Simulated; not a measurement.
Given:

AgI:
```cif
data_Ag2I2
_chemical_formula_sum 'Ag2 I2'
_space_group_name_H-M_alt 'P 1'
_space_group_IT_number 1
_cell_length_a 4.48568
_cell_length_b 4.48568
_cell_length_c 7.33908
_cell_angle_alpha 90.000
_cell_angle_beta 90.000
_cell_angle_gamma 120.000
loop_
_space_group_symop_operation_xyz
  'x, y, z'
loop_
_atom_site_label
_atom_site_type_symbol
_atom_site_fract_x
_atom_site_fract_y
_atom_site_fract_z
_atom_site_occupancy
Ag1 Ag 0.33333 0.66667 0.00262 1
Ag2 Ag 0.66667 0.33333 0.50262 1
I1 I 0.33333 0.66667 0.37728 1
I2 I 0.66667 0.33333 0.87728 1
```

This is the LDA-relaxed structure.

**Question.** All from LDA (plane waves, PAW), unless another level is named. Estimate the static dielectric constant ε0 (ions relaxed, cell fixed).

**Answer.** 6.94 (xx = yy), 7.13 (zz).

**Question.** Give the Born charges (a third of the trace).

**Answer.** Ag +1.14, I -1.14 e.

Space group P6_3mc (wurtzite). Symmetry was held in the LDA relaxation; phonons on a q-mesh show no instability. The run is not spin-polarised. Spin–orbit coupling is left out wherever it is not named.

Potentials: the earlier of the program's two PAW sets. The files were generated under PBE; for other functionals the program regenerates the frozen cores, and for LDA and PBEsol the local potential too.
